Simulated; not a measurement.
Input file for the program:

Input:
```yaml
crystal:
  lattice:
    - [0.0, 2.9498724679, 2.9498724679]
    - [2.9498724679, 0.0, 2.9498724679]
    - [2.9498724679, 2.9498724679, 0.0]
  atoms:
    - { symbol: Ag, position: [0.0, 0.0, 0.0] }
    - { symbol: I, position: [0.5, 0.5, 0.5] }
kpoints:
  mp_grid: { grid: [8, 8, 8] }
  band_path:
    path:
      - [[0.0, 0.0, 0.0], [0.5, 0.0, 0.5], [0.625, 0.25, 0.625]]  # Γ-X-U
      - [[0.375, 0.375, 0.75], [0.0, 0.0, 0.0], [0.5, 0.5, 0.5], [0.5, 0.25, 0.75], [0.5, 0.0, 0.5]]  # K-Γ-L-W-X
      - [VBM, CBM]
    npoints: 18
basis: { xc_grid: 2 }
hamiltonian:
  xc: lda
  pseudopotentials: { kind: paw }
scf:
  n_extra_bands: 8
  convergence: { dr2_threshold: 0.0000000001 }
  occupations: { method: fixed }
checkpoint: { write: static.run }
output:
  forces: true
  stress: true
  eigenvalues: true
  cutoff_correction: 700 eV
  dos:
    e_range: [-15.0, 12.0]
    de: 0.05
    nscf_kmesh: { grid: [12, 12, 12] }
    projected: { site_lists: { cell: [Ag, I] } }
```

Output (shortened):

```
Pseudopotential: Ag, paw, valence charge 19
Pseudopotential: I, paw, valence charge 17
Functional definition: SPW92
Crystal: 2 atoms, lattice volume = 51.338 Å³
Basis set: ecut = 420 eV, 965 PW (Γ), exchange–correlation on 60×60×60 points (8 copies of the dense FFT grid, shifted against one another)
Bands: 26, of which v1, the nominal top of the filled ones, is band 18 counted from 1 (17 counted from 0)
Symmetry: 48 space group operations
Space group: Fm-3m (ITA 225), of the structure as read, at distance tolerance 3.7e-5 Å
k-points: 29 of 512
SCF iter   1: F=—  HF=-14814.245280 eV  |F-HF|=—  |Δ(HF+E_count)|=         —  Δρ=8.69e-3  dr2=2.89e-2  ethr=1.77e-3  ⟨swp⟩=4.6  Hψ=2851  notcnv=0  defer=168
preconditioner: auto → none
SCF iter   2: F=—  HF=-14814.237608 eV  |F-HF|=—  |Δ(HF+E_count)|=   7.67e-3  Δρ=4.25e-3  dr2=6.33e-3  ethr=8.04e-5  ⟨swp⟩=2.7  Hψ=1560  notcnv=0  defer=170
SCF iter   3: F=—  HF=-14814.235869 eV  |F-HF|=—  |Δ(HF+E_count)|=   1.74e-3  Δρ=1.75e-3  dr2=5.95e-4  ethr=1.76e-5  ⟨swp⟩=2.9  Hψ=1224  notcnv=0  defer=170
SCF iter   4: F=—  HF=-14814.235784 eV  |F-HF|=—  |Δ(HF+E_count)|=   8.48e-5  Δρ=5.14e-4  dr2=4.90e-5  ethr=1.65e-6  ⟨swp⟩=2.0  Hψ=765  notcnv=0  defer=170
SCF iter   5: F=—  HF=-14814.235776 eV  |F-HF|=—  |Δ(HF+E_count)|=   7.63e-6  Δρ=2.87e-5  dr2=3.46e-7  ethr=1.36e-7  ⟨swp⟩=1.0  Hψ=667  notcnv=0  defer=168
SCF iter   6: F=—  HF=-14814.235786 eV  |F-HF|=—  |Δ(HF+E_count)|=   9.42e-6  Δρ=7.41e-6  dr2=3.77e-8  ethr=9.61e-10  ⟨swp⟩=2.0  Hψ=933  notcnv=0  defer=167
SCF iter   7: F=—  HF=-14814.235786 eV  |F-HF|=—  |Δ(HF+E_count)|=   1.21e-8  Δρ=7.68e-7  dr2=2.89e-10  ethr=1.05e-10  ⟨swp⟩=2.0  Hψ=870  notcnv=0  defer=165
SCF iter   8: F=-14814.235786 eV  HF=-14814.235786 eV  |F-HF|=3.64e-12  |Δ(HF+E_count)|=  9.82e-11  Δρ=1.16e-7  dr2=4.48e-12  ethr=1.00e-12  ⟨swp⟩=11.4  Hψ=4698  notcnv=0
SCF 1 converged in 8 iterations: F = -14814.235786 eV  dr2 = 4.48e-12
NSCF: frozen V_eff on 16 k-points
NSCF: frozen V_eff on 16 k-points
NSCF: frozen V_eff on 16 k-points
NSCF: frozen V_eff on 16 k-points
NSCF: frozen V_eff on 3 k-points
NSCF: frozen V_eff on 6 k-points
NSCF: frozen V_eff on 6 k-points
NSCF: frozen V_eff on 6 k-points
NSCF: frozen V_eff on 6 k-points
NSCF: frozen V_eff on 3 k-points
NSCF: frozen V_eff on 129 k-points
NSCF: frozen V_eff on 72 k-points
SCF converged after 8 iterations
Free energy (F): -14814.235786 eV
Harris-Foulkes:  -14814.235786 eV  (|F-HF|=3.64e-12)
Internal energy: -14814.235786 eV  (E = F + TS)
E sigma→0 (E₀):  -14814.235786 eV
Estimated correction to a cutoff of 700 eV: -0.003024 eV
Fermi energy:    10.942600 eV
--- Per-component energies (eV) ---
  E_band       = -646.187011
  E_kinetic    = 719.517843
  E_local      = -4429.109906  (includes V_loc(G=0)·N_el)
  E_nonlocal   = 3.446542
  E_hartree    = 2129.542487
  E_xc         = -310.574713
  E_vxc        = -362.737491  (∫ρ·V_xc dr)
  E_paw        = -8432.595984  (= ΣΔE_a)
  E_vpaw       = -836.389483  (= ΣTr[D̂ρ^β])
  E_aug_tail   = 0.000365  (compensation charges beyond the density's cutoff)
  E_ewald      = -4495.968442
  E_core_change = 1.506023  (= ΣΔE_core)
  E_smearing   =  0.000000  (= −TS)
  E_closure    =  0.000000  (closes the sum)
  Σ components = -14814.235786   (vs F -14814.235786, Δ=0.00e0)
  [band-id]    e_kinetic+e_local+e_nonlocal+2·e_hartree+e_vxc+e_vpaw+e_augmentation_tail = -646.187155   (vs E_band -646.187011, Δ=-1.44e-4)
--- Forces (eV/Å), atoms counted from 1 ---
  atom   1  Ag     0.00000000     0.00000000     0.00000000
  atom   2  I      0.00000000     0.00000000     0.00000000
  max |Σ_I F_I| component: 0.0 eV/Å
--- Stress (GPa, compression-positive) ---
        0.000001       0.000000       0.000000
        0.000000       0.000001       0.000000
        0.000000       0.000000       0.000001
  P = ⅓ Tr σ = 0.0000 GPa (0.000 kbar)
--- Band table (eV; the first three rows and the last of 29) ---
  k-point 0: bands = ["-79.9426", "-43.5245", "-43.5245", "-43.5245", "-34.1593", "-34.1593", "-34.1562", "-34.1562", "-34.1562", "-2.8377", "7.1488", "7.1488", "7.1961", "7.1961", "7.1961", "9.2841", "9.2841", "9.2841", "11.8289", "19.0570", "19.0570", …
  k-point 1: bands = ["-79.9425", "-43.5247", "-43.5246", "-43.5246", "-34.1592", "-34.1592", "-34.1562", "-34.1562", "-34.1562", "-2.7379", "6.9288", "6.9288", "7.0440", "7.2313", "7.2313", "8.4939", "9.5808", "9.5808", "12.8041", "17.7784", "18.6511", …
  k-point 2: bands = ["-79.9425", "-43.5251", "-43.5247", "-43.5247", "-34.1591", "-34.1591", "-34.1561", "-34.1560", "-34.1560", "-2.4762", "6.2573", "6.5254", "6.5254", "7.3299", "7.3299", "7.9005", "10.1769", "10.1769", "13.9665", "16.9150", "17.3574", …
  k-point 28: bands = ["-79.9425", "-43.5253", "-43.5253", "-43.5251", "-34.1593", "-34.1587", "-34.1559", "-34.1559", "-34.1552", "-1.9244", "6.0910", "6.3810", "6.3810", "7.5875", "7.7292", "7.8949", "7.8949", "8.5034", "14.0606", "16.6978", "17.8175", …
```

Cost: around 11 core-seconds (rough) on shared cores.

This is a known high-pressure phase of the composition, computed here at zero pressure and temperature. The cell was relaxed with LDA under the symmetry of its start; phonons on a q-mesh show imaginary modes, down to 44i cm⁻¹ at L. No spin polarisation was allowed. Spin–orbit coupling is left out wherever it is not named.

Potentials: the later of the program's two PAW sets.

The program is a plane-wave DFT code.
